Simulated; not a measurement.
CdSiN$_{2}$:
Space group R-3m, hexagonal axes (No. 166); a = b = 2.898 Å, c = 16.418 Å, α = β = 90.00°, γ = 120.00°

| atom | site | symmetry | x | y | z |
|---|---|---|---|---|---|
| Cd | 3a | -3m | 0.0000 | 0.0000 | 0.0000 |
| Si | 3b | -3m | 0.0000 | 0.0000 | 0.5000 |
| N | 6c | 3m | 0.0000 | 0.0000 | 0.2262 |
(The calculation used a cell of 4 atoms; values per cell refer to that cell.)

Relaxed at zero pressure with plane-wave PAW r²SCAN.

Q: The volume is raised by 9 % and shape and atoms relax at that volume. What pressure results, and how do the axes share the change?

A: -15.7 GPa; a 2.7 %, b 2.7 %, c 3.4 %; the energy rises by 48 meV/atom.

Q: The gap sampled on the k-mesh is 1.60 eV before. And after?

A: 0.83 eV.

Q: Give the new structure.

A: 
Space group R-3m, hexagonal axes (No. 166); a = b = 2.9755 Å, c = 16.9703 Å, α = β = 90.00°, γ = 120.00°

| atom | site | symmetry | x | y | z |
|---|---|---|---|---|---|
| Cd | 3a | -3m | 0.0000 | 0.0000 | 0.0000 |
| Si | 3b | -3m | 0.0000 | 0.0000 | 0.5000 |
| N | 6c | 3m | 0.0000 | 0.0000 | 0.2247 |

The phase is kept; no other phase was compared at this pressure.

The start of the workflow was typed in or built on a structure type; neither database checked (COD, Materials Project) lists it. Whether it is the stable phase at ambient conditions was not checked. The r²SCAN relaxation kept the symmetry of its start; its stability against distortions is not shown here. Spin–orbit coupling is left out wherever it is not named.

Potentials: the later of the program's two PAW sets.
